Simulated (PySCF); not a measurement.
## What different calculations give for C3H9GeN (SMILES [CH3][GeH]1[CH2]N[CH2]1)

**Molecular properties.** Dipole moment: 1.57 D (HF/def2-TZVP, PySCF) [1]. Dipole moment: 1.39 D (PBE/def2-TZVP, PySCF) [1]. Highest occupied level: -9.76 eV (HF/def2-TZVP, PySCF) [1]. Highest occupied level: -4.83 eV (PBE/def2-TZVP, PySCF) [1]. Mean static polarisability: 69.2 bohr³ (HF/def2-TZVP, PySCF) [1]. Mean static polarisability: 76.1 bohr³ (PBE/def2-TZVP, PySCF) [1]. Orbital gap: 13.35 eV (HF/def2-TZVP, PySCF) [1]. Orbital gap: 4.87 eV (PBE/def2-TZVP, PySCF) [1].

[1] gas phase, geometry PBE0-D3(BJ)/def2-SVP.

Read each number with its level of theory.
